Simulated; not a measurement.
Input:

Input:
```yaml
crystal:
  lattice:
    - [3.2185332891, 0.0, 0.0]
    - [-1.6092666446, 2.7873315913, 0.0]
    - [0.0, 0.0, 5.2432052314]
  atoms:
    - { symbol: Ga, position: [0.6666666667, 0.3333333333, 0.4991189886] }
    - { symbol: Ga, position: [0.3333333333, 0.6666666667, 0.9991189886] }
    - { symbol: N, position: [0.6666666667, 0.3333333333, 0.8758810114] }
    - { symbol: N, position: [0.3333333333, 0.6666666667, 0.3758810114] }
kpoints:
  mp_grid: { grid: [10, 10, 5] }
  band_path:
    path:
      - [[0.0, 0.0, 0.0], [0.5, 0.0, 0.0], [0.3333333333, 0.3333333333, 0.0], [0.0, 0.0, 0.0], [0.0, 0.0, 0.5], [0.5, 0.0, 0.5], [0.3333333333, 0.3333333333, 0.5], [0.0, 0.0, 0.5]]  # Γ-M-K-Γ-A-L-H-A
      - [[0.5, 0.0, 0.5], [0.5, 0.0, 0.0]]  # L-M
      - [[0.3333333333, 0.3333333333, 0.5], [0.3333333333, 0.3333333333, 0.0]]  # H-K
      - [VBM, CBM]
    npoints: 12
basis: { xc_grid: 2 }
hamiltonian:
  xc: pbe
  pseudopotentials: { paw: { folder: ./paw }, kind: paw }
scf:
  n_extra_bands: 8
  convergence: { dr2_threshold: 0.0000000001 }
  occupations: { method: fixed }
checkpoint: { write: static.run }
output:
  forces: true
  stress: true
  eigenvalues: true
  cutoff_correction: 700 eV
  dos:
    e_range: [-15.0, 12.0]
    de: 0.05
    nscf_kmesh: { grid: [15, 15, 8] }
    projected: { site_lists: { cell: [Ga, N] } }
```

Output (shortened):

```
Pseudopotential: Ga, paw, valence charge 13
Pseudopotential: N, paw, valence charge 5
Functional definition: PBE
Crystal: 4 atoms, lattice volume = 47.037 Å³
Basis set: ecut = 420 eV, 941 PW (Γ), exchange–correlation on 48×48×72 points (8 copies of the dense FFT grid, shifted against one another)
Bands: 26, of which v1, the nominal top of the filled ones, is band 18 counted from 1 (17 counted from 0)
Symmetry: 12 space group operations
Space group: P63mc (ITA 186), of the structure as read, at distance tolerance 3.6e-5 Å
k-points: 42 of 500 (time reversal used)
SCF iter   1: F=—  HF=-8337.150906 eV  |F-HF|=—  |Δ(HF+E_count)|=         —  Δρ=1.09e-1  dr2=4.85e0  ethr=3.10e-3  ⟨swp⟩=4.0  Hψ=3696  notcnv=0  defer=151
preconditioner: auto → Resta (q_TF=auto, 2.609 Å⁻¹)
SCF iter   2: F=—  HF=-8335.934932 eV  |F-HF|=—  |Δ(HF+E_count)|=    1.22e0  Δρ=4.57e-2  dr2=4.90e-1  ethr=3.10e-3  ⟨swp⟩=2.1  Hψ=1994  notcnv=0  defer=172
SCF iter   3: F=—  HF=-8335.861109 eV  |F-HF|=—  |Δ(HF+E_count)|=   7.38e-2  Δρ=1.80e-2  dr2=1.08e-1  ethr=1.36e-3  ⟨swp⟩=2.0  Hψ=1090  notcnv=0  defer=244
SCF iter   4: F=—  HF=-8335.848160 eV  |F-HF|=—  |Δ(HF+E_count)|=   1.29e-2  Δρ=3.35e-3  dr2=6.14e-3  ethr=3.00e-4  ⟨swp⟩=2.7  Hψ=1727  notcnv=0  defer=251
SCF iter   5: F=—  HF=-8335.845508 eV  |F-HF|=—  |Δ(HF+E_count)|=   2.65e-3  Δρ=2.52e-3  dr2=1.97e-3  ethr=1.70e-5  ⟨swp⟩=2.0  Hψ=1803  notcnv=0  defer=252
SCF iter   6: F=—  HF=-8335.847261 eV  |F-HF|=—  |Δ(HF+E_count)|=   1.75e-3  Δρ=4.99e-4  dr2=8.65e-5  ethr=5.46e-6  ⟨swp⟩=2.8  Hψ=1813  notcnv=0  defer=252
SCF iter   7: F=—  HF=-8335.847353 eV  |F-HF|=—  |Δ(HF+E_count)|=   9.18e-5  Δρ=6.69e-5  dr2=2.35e-6  ethr=2.40e-7  ⟨swp⟩=2.0  Hψ=1783  notcnv=0  defer=213
SCF iter   8: F=—  HF=-8335.847356 eV  |F-HF|=—  |Δ(HF+E_count)|=   2.80e-6  Δρ=1.54e-5  dr2=6.55e-8  ethr=6.52e-9  ⟨swp⟩=2.0  Hψ=1746  notcnv=0  defer=120
SCF iter  10: F=-8335.847356 eV  HF=-8335.847356 eV  |F-HF|=2.36e-11  |Δ(HF+E_count)|=   3.46e-9  Δρ=4.68e-7  dr2=8.14e-11  ethr=1.00e-12  ⟨swp⟩=8.0  Hψ=6507  notcnv=0
SCF 1 converged in 10 iterations: F = -8335.847356 eV  dr2 = 8.14e-11
NSCF: frozen V_eff on 28 k-points
NSCF: frozen V_eff on 28 k-points
NSCF: frozen V_eff on 22 k-points
NSCF: frozen V_eff on 3 k-points
NSCF: frozen V_eff on 3 k-points
NSCF: frozen V_eff on 3 k-points
NSCF: frozen V_eff on 3 k-points
NSCF: frozen V_eff on 3 k-points
NSCF: frozen V_eff on 3 k-points
NSCF: frozen V_eff on 124 k-points
NSCF: frozen V_eff on 135 k-points
SCF converged after 10 iterations
Free energy (F): -8335.847356 eV
Harris-Foulkes:  -8335.847356 eV  (|F-HF|=2.36e-11)
Internal energy: -8335.847356 eV  (E = F + TS)
E sigma→0 (E₀):  -8335.847356 eV
Estimated correction to a cutoff of 700 eV: -0.009456 eV
Fermi energy:    9.248627 eV
--- Per-component energies (eV) ---
  E_band       = -24.448215
  E_kinetic    = 479.593641
  E_local      = -2878.737136  (includes V_loc(G=0)·N_el)
  E_nonlocal   = -109.533459
  E_hartree    = 1808.633560
  E_xc         = -243.924102
  E_vxc        = -260.932133  (∫ρ·V_xc dr)
  E_paw        = -4249.072989  (= ΣΔE_a)
  E_vpaw       = -872.108082  (= ΣTr[D̂ρ^β])
  E_aug_tail   = 0.001625  (compensation charges beyond the density's cutoff)
  E_ewald      = -3142.808495
  E_smearing   =  0.000000  (= −TS)
  E_closure    = 0.000000  (closes the sum)
  Σ components = -8335.847356   (vs F -8335.847356, Δ=0.00e0)
  [band-id]    e_kinetic+e_local+e_nonlocal+2·e_hartree+e_vxc+e_vpaw+e_augmentation_tail = -24.448425   (vs E_band -24.448215, Δ=-2.10e-4)
--- Forces (eV/Å), atoms counted from 1 ---
  atom   1  Ga     0.00000000     0.00000000     0.00171749
  atom   2  Ga     0.00000000     0.00000000     0.00171749
  atom   3  N      0.00000000     0.00000000    -0.00171822
  atom   4  N      0.00000000     0.00000000    -0.00171822
  max |Σ_I F_I| component: 1.46e-6 eV/Å
--- Stress (GPa, compression-positive) ---
        0.022600       0.000000       0.000000
        0.000000       0.022600       0.000000
        0.000000       0.000000       0.017318
  P = ⅓ Tr σ = 0.0208 GPa (0.208 kbar)
--- Band table (eV; the first three rows and the last of 42) ---
  k-point 0: bands = ["-6.4842", "-5.6804", "-4.2120", "-4.1981", "-4.1981", "-4.1429", "-4.1429", "-3.9706", "-3.9706", "-3.8810", "-3.8810", "-2.6258", "2.3932", "8.2536", "8.2536", "9.2128", "9.2486", "9.2486", "10.9601", "13.3148", "18.2722", "18.9902", …
  k-point 1: bands = ["-6.3769", "-5.7163", "-4.1961", "-4.1961", "-4.1749", "-4.1512", "-4.1512", "-3.9590", "-3.9590", "-3.8868", "-3.8868", "-2.9825", "3.0537", "8.1217", "8.3443", "8.3443", "9.1494", "9.1494", "11.8741", "13.3894", "18.0074", "18.9425", …
  k-point 2: bands = ["-6.1140", "-5.8541", "-4.1872", "-4.1872", "-4.1699", "-4.1699", "-4.0112", "-3.9321", "-3.9321", "-3.9046", "-3.9046", "-3.6015", "4.5701", "6.3692", "8.5859", "8.5859", "8.8936", "8.8936", "12.9791", "13.4461", "17.5749", "17.8140", …
  k-point 41: bands = ["-5.5454", "-5.5320", "-4.1126", "-4.0914", "-4.0798", "-4.0380", "-3.9592", "-3.9566", "-3.9243", "-3.9164", "-2.2991", "-2.1850", "3.2175", "3.3367", "5.0365", "5.7375", "7.5336", "7.8211", "15.3564", "15.4101", "16.4223", "16.9725", …
```

Cost: around 14 core-seconds (rough) on shared cores.

Space group P6_3mc (wurtzite). Symmetry was held in the PBE relaxation. Spin–orbit coupling is left out wherever it is not named.

Potentials: the earlier of the program's two PAW sets.

The program is a plane-wave DFT code.
